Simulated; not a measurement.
SiNi2:
Space group P6₃/mmc (No. 194); a = b = 3.9118 Å, c = 4.9909 Å, α = β = 90.00°, γ = 120.00°

| atom | site | symmetry | x | y | z |
|---|---|---|---|---|---|
| Si | 2d | -6m2 | 0.6667 | 0.3333 | 0.2500 |
| Ni | 2c | -6m2 | 0.3333 | 0.6667 | 0.2500 |
| Ni | 2a | -3m. | 0.0000 | 0.0000 | 0.0000 |

Relaxed at zero pressure with DFT-PBE with PAW potentials.

Question: The volume is lowered by 9 % and shape and atoms relax at that volume. What pressure results, and how do the axes share the change?

Answer: 23.7 GPa; a -2.7 %, b -2.7 %, c -3.8 %; the energy rises by 67 meV/atom.

Question: Give the new structure.

Answer: 
Space group P6₃/mmc (No. 194); a = 3.8047 Å, b = 3.8047 Å, c = 4.8010 Å, α = 90.00°, β = 90.00°, γ = 120.00°

| atom | site | symmetry | x | y | z |
|---|---|---|---|---|---|
| Si | 2d | -6m2 | 0.6667 | 0.3333 | 0.2500 |
| Ni | 2c | -6m2 | 0.3333 | 0.6667 | 0.2500 |
| Ni | 2a | -3m. | 0.0000 | 0.0000 | 0.0000 |

The phase is kept; no other phase was compared at this pressure.

Space group P6_3/mmc. The workflow started from a Materials Project entry (that database holds measured and hypothetical structures alike); the Crystallography Open Database files this formula in space group No. 194, but the cells were not matched. Whether it is the stable phase at ambient conditions was not checked. The PBE relaxation kept the symmetry of its start; its stability against distortions is not shown here. The run is not spin-polarised.

Potentials: the later of the program's two PAW sets.
